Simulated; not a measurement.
Relaxed-ion elastic tensor of N in space group P4_2/mnm (No. 136; N on 4f) in GPa (Voigt order), PBEsol in a plane-wave PAW code; density 0.80 g/cm³, 29.12 Å³ per atom.

```
0.9  0.4  0.6  0.0  0.0  0.0
0.4  0.9  0.6  0.0  0.0  0.0
0.6  0.6  0.6  0.0  0.0  0.0
0.0  0.0  0.0  0.4  0.0  0.0
0.0  0.0  0.0  0.0  0.4  0.0
0.0  0.0  0.0  0.0  0.0  0.5
```

Problem. Is the crystal mechanically stable?

Solution. On the edge, within the error: the smallest eigenvalue of C is 0.1 GPa.

Problem. Work out the Voigt, Reuss and Hill averages.

Solution. K_V = 0.6, K_R = 0.6, K_H = 0.6; G_V = 0.3, G_R = 0.1, G_H = 0.2 GPa.

Problem. Give Young's modulus, Poisson's ratio, Pugh's ratio and the universal anisotropy index.

Solution. E = 9KG/(3K + G) = 0.6 GPa; ν = 0.34; K/G = 2.86 (ductile by the Pugh limit of 1.75); A_U = 5G_V/G_R + K_V/K_R − 6 = 7.29.

Problem. Estimate the sound speeds and the Debye temperature.

Solution. v_l = √((K + 4G/3)/ρ) = 1050 m/s, v_t = √(G/ρ) = 513 m/s, mean 576 m/s; Θ = (h/k)(3n/4πV)^(1/3) v_m = 55.7 K.

Problem. Solve the Christoffel equation for the three sound speeds along x, y, z.

Solution. Eigenvalues of C_ijkl n_j n_l equal ρv². In km/s, slowest first: x 0.68, 0.79, 1.05; y 0.68, 0.79, 1.05; z 0.68, 0.68, 0.86.

Problem. How much does each axis shrink under pressure?

Solution. Linear compressibilities β_i = Σ_j S_ij (j = 1 to 3): x 200, y 200, z 1300 per TPa.

The first step of the workflow began from a Materials Project structure, measured or hypothetical; the Crystallography Open Database copy checked does not list it. It is not the usual solid phase (space group No. 205). Symmetry was held in the PBEsol relaxation; whether a distortion lowers the energy is not shown. The substance is a gas or liquid at ambient conditions. A crystal of weakly bound molecules computed without a dispersion correction: the cell and the soft elastic constants depend strongly on that.

Potentials: the later of the program's two PAW sets.
